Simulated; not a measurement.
Phonons of hypothetical HfO2 (CdI2 type) at Γ, M = (0.5, 0.0, 0.0), A = (0.0, 0.0, 0.5), L = (0.5, 0.0, 0.5).

hypothetical HfO2 (CdI2 type)

```
CELL_PARAMETERS angstrom
      3.23319     0.00000     0.00000
     -1.61660     2.80003     0.00000
      0.00000     0.00000     4.82563
ATOMIC_POSITIONS crystal
  Hf 0.00000 0.00000 0.00000
  O  0.33333 0.66667 0.19883
  O  0.66667 0.33333 0.80117
```

The numbers are results of r2SCAN (plane waves to 500 eV, PAW, scalar-relativistic), not measurements. DFPT wavenumbers on a 10×10×6 k mesh, in cm⁻¹; i marks imaginary ones, q is in fractions of the reciprocal vectors of the cell shown, and the three acoustic modes at Γ are left out. The non-analytic (LO-TO) term is not included, so polar modes at Γ have their transverse values. HfO2 is run without spin polarisation. HfO2 was placed on the CdI2 prototype; in this space group it isn't among the measured cells at hand, so it is a hypothetical phase, unless it forms under other conditions; at ambient conditions HfO2 is monoclinic (space group No. 14), and the cubic fluorite phase (No. 225) is a high-temperature one. HfO2 was relaxed with its symmetry unable to fall. Spin-orbit coupling is left out, though Hf is heavy. The PAW data are the program's earlier set.

```json
[
 {"q": "Γ", "wavenumbers (cm⁻¹)": "276 (×2), 447, 528 (×2), 563"},
 {"q": "M = (0.5, 0.0, 0.0)", "wavenumbers (cm⁻¹)": "46, 118, 221, 407, 432, 443, 445, 509, 656"},
 {"q": "A = (0.0, 0.0, 0.5)", "wavenumbers (cm⁻¹)": "9 (×2), 31, 279 (×2), 527 (×2), 547, 561"},
 {"q": "L = (0.5, 0.0, 0.5)", "wavenumbers (cm⁻¹)": "68, 118, 221, 378, 428, 446, 449, 516, 652"}
]
```

Highest of the modes listed (without LO-TO splitting): 656 cm⁻¹ at M = (0.5, 0.0, 0.0).
